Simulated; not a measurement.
Relaxed-ion elastic tensor of CaO (CsCl type, Pm-3m) in GPa (Voigt order), DFT-PBEsol with PAW potentials; density 3.87 g/cm³, 12.05 Å³ per atom.

|  | 1 | 2 | 3 | 4 | 5 | 6 |
|---|---|---|---|---|---|---|
| 1 | 381 | -12.8 | -12.8 | 0.0 | 0.0 | 0.0 |
| 2 | -12.8 | 381 | -12.8 | 0.0 | 0.0 | 0.0 |
| 3 | -12.8 | -12.8 | 381 | 0.0 | 0.0 | 0.0 |
| 4 | 0.0 | 0.0 | 0.0 | -8.0 | 0.0 | 0.0 |
| 5 | 0.0 | 0.0 | 0.0 | 0.0 | -8.0 | 0.0 |
| 6 | 0.0 | 0.0 | 0.0 | 0.0 | 0.0 | -8.0 |

Is the crystal mechanically stable?

No: the smallest eigenvalue of C is -8.0 GPa.

This is a known high-pressure phase of the composition, computed here at zero pressure and temperature. The PBEsol relaxation kept the symmetry of its start. At this level the phase is dynamically unstable (imaginary phonons).

Potentials: the earlier of the program's two PAW sets. The files were generated under PBE; for other functionals the program regenerates the frozen cores, and for LDA and PBEsol the local potential too.
